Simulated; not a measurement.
CsGeI₃:
```
CELL_PARAMETERS angstrom
      4.12292     2.38037     3.39397
     -4.12292     2.38037     3.39397
      0.00000    -4.76074     3.39397
ATOMIC_POSITIONS crystal
  I  0.50819 0.00920 0.50819
  I  0.50819 0.50819 0.00920
  I  0.00920 0.50819 0.50819
  Cs 0.00964 0.00964 0.00964
  Ge 0.52680 0.52680 0.52680
```

Relaxed with PBEsol. Independent-particle spectrum: no excitons, no local fields, no scissors shift; 0.1 eV broadening; ε₁ of the summed bands alone.

Task: Tabulate the dielectric function from plane-wave PAW PBEsol.

Result: 

```
E (eV)  ε₁ xx  ε₂ xx  ε₁ zz  ε₂ zz
------  -----  -----  -----  -----
0.0     11.27   0.00  11.41   0.00
0.5     12.64   0.94  12.53   1.55
1.0     12.99   3.11  12.73   3.31
1.5     13.95   8.24  12.88   8.82
2.0      8.47  11.17   8.12  10.48
2.5     -0.09  10.98  -0.13  10.38
3.0      0.82   7.54   1.43   6.88
3.5     -0.06   4.15   0.26   4.15
4.0      1.09   2.53   1.18   2.63
4.5      2.55   1.87   2.52   1.89
5.0      3.99   2.12   3.95   2.08
5.5      5.37   4.37   5.63   4.19
6.0      2.58   7.41   2.66   7.50
6.5      0.24   4.91   0.20   4.94
7.0      0.77   4.33   0.89   4.39
7.5      0.47   3.56   0.32   3.53
8.0      0.54   4.32   0.59   4.08
8.5     -0.05   4.48  -0.02   4.49
9.0     -1.32   3.15  -1.28   3.06
9.5     -0.86   2.39  -0.73   2.40
10.0    -0.76   1.83  -0.69   1.86
10.5    -0.40   1.50  -0.36   1.54
11.0    -0.05   1.43  -0.03   1.52
11.5     0.09   1.18   0.09   1.22
12.0     0.64   1.45   0.55   1.55
```

Task: From ε at 1.0 eV (xx: 12.99 + 3.11i), find n, k, the normal reflectivity and the absorption coefficient.

Result: n = 3.63, k = 0.428, R = 33 %, α = 2kE/ħc = 43000 cm⁻¹.

With all bands, ε∞ without local fields is 11.3 (xx = yy), 11.5 (zz). DFPT, with local fields, gives 10.4 (xx = yy), 10.6 (zz).

Space group R3m. The workflow started from an entry of the Crystallography Open Database (COD, 293 K). Whether it is the stable phase at ambient conditions was not checked. Symmetry was held in the PBEsol relaxation; its stability against distortions is not shown here. Spin–orbit coupling is left out wherever it is not named.

Potentials: the later of the program's two PAW sets.
